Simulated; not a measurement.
Polymorphs of B, each relaxed with DFT-PBEsol with PAW potentials:

A: I4_132, a = b = c = 4.6326 Å, α = β = γ = 90.00°

B: α-B12 (R-3m), a = 4.8762 Å, b = 4.8762 Å, c = 12.4988 Å, α = 90.00°, β = 90.00°, γ = 120.00°

C: diamond (Fd-3m), a = b = c = 4.031 Å, α = β = γ = 90.00°

D: Cmce, a = 2.926 Å, b = 5.306 Å, c = 3.248 Å, α = 90.00°, β = 90.00°, γ = 90.00°

Order them by energy per atom at 0 K (lowest first) at the level PBEsol.

B (+0 meV/atom), D (+244 meV/atom), A (+800 meV/atom), C (+975 meV/atom)

Give each one's gap.

A 1.41 eV; B 1.34 eV; C no gap; D no gap.

Typed or built starts, not in the databases checked: A; C; D. Not the usual ambient phase: A; C; D. Unstable at this level: C. All cells were relaxed under the symmetry of their starts (and spin orders); stability against distortions was not tested throughout.

Energies hold the estimated change up to a 700 eV cutoff; steps of a few meV lie near the error of the meshes.

Potentials: the earlier of the program's two PAW sets. The files were generated under PBE; for other functionals the program regenerates the frozen cores, and for LDA and PBEsol the local potential too.
